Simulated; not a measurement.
SnS2:
```xyz
6
Lattice="3.7023 0.0000 0.0000 -1.8511 3.2063 0.0000 0.0000 0.0000 13.9748" Properties=species:S:1:pos:R:3 pbc="T T T"
Sn     0.0000     2.1375     8.7342
Sn     1.8511     1.0688     1.7468
S      1.8511     1.0688    10.2126
S      0.0000     2.1375     3.2252
S      0.0000     0.0000     0.2685
S      0.0000     0.0000     7.2559
```

Relaxed with PBE. Special points in fractions of this cell's reciprocal vectors: Γ (0.000, 0.000, 0.000); M (0.500, 0.000, 0.000); K (0.333, 0.333, 0.000); A (0.000, 0.000, 0.500); L (0.500, 0.000, 0.500); H (0.333, 0.333, 0.500).

Problem. List the band energies nearest the valence-band maximum at these points for DFT-PBE with PAW potentials.

Solution. In eV from the valence-band maximum; about four levels below and three above (degenerate sets whole), none deeper than 8.9 eV; points with the same levels are listed once.

```csv
k,below,above
Γ,-0.12 -0.12 -0.11 -0.11,2.05 2.60 3.78
M,-0.52 -0.37 -0.27 -0.23,1.50 1.61 4.69
K,-0.68 -0.58 -0.58 -0.48,2.65 2.65 5.86
A,-0.11 -0.11 -0.11 -0.11,2.35 2.35 3.78 3.78
L,-0.45 -0.45 -0.25 -0.25,1.57 1.57 4.76 4.76
H,-0.58 -0.58 -0.58 -0.58,2.64 2.64 6.15 6.15
```

Space group P6_3mc. The first step of the workflow began from a Materials Project structure, measured or hypothetical; the Crystallography Open Database copy checked does not list it. It is not the phase usual at ambient conditions (space group No. 164). The cell was relaxed with PBE under the symmetry of its start; its stability against distortions is not shown here. A crystal of weakly bound layers computed without a dispersion correction: the cell and the soft elastic constants depend strongly on that. Scalar-relativistic: spin–orbit coupling is off unless named, which matters more the heavier the elements.

Potentials: the later of the program's two PAW sets.
